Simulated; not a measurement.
This cell of NbP (NbAs type, space group I4_1md) is off equilibrium:

```yaml
crystal:
  lattice:
    - [-1.69647, 1.69647, 5.55999]
    - [1.69647, -1.69647, 5.55999]
    - [1.69647, 1.69647, -5.55999]
  atoms:
    - { symbol: Nb, position: [0.99928, 0.99928, 0.00000] }
    - { symbol: Nb, position: [0.74928, 0.24928, 0.50000] }
    - { symbol: P, position: [0.41672, 0.41672, 0.00000] }
    - { symbol: P, position: [0.16672, 0.66672, 0.50000] }
```

Computed with PBE (plane waves to 420 eV, PAW, scalar-relativistic). k mesh 19×19×19 (Γ-centred), Fermi-Dirac smearing 0.05 eV. E stands for the smeared free energy. Stress and pressure are positive under compression. As the atoms are clamped, bonds stretch with the cell, which overstates energies and stresses. With partly filled bands, the response to shear is sensitive to the k mesh, so small differences along c/a are uncertain. At this level the bands of NbP touch or barely overlap. NbP is run without spin polarisation. NbP was placed on the NbAs prototype, the structure in which it is known to crystallise. NbP was relaxed with its symmetry unable to fall.

Task: What is the stress tensor (GPa)?

Result: 
```
   -3.4      0.0      0.0
    0.0     -3.4      0.0
    0.0      0.0      4.9
```
The pressure, a third of the trace, is -0.6 GPa.

Task: It is the relaxed cell deformed to V/V₀ = 1.000, (c/a)/(c/a)₀ = 0.960, c along z, fractional positions held. What is its energy relative to the relaxed cell?

Result: 11 meV/atom.

(A scan under strain: stresses follow from slopes of the energy per volume, elastic moduli from its curvatures.)
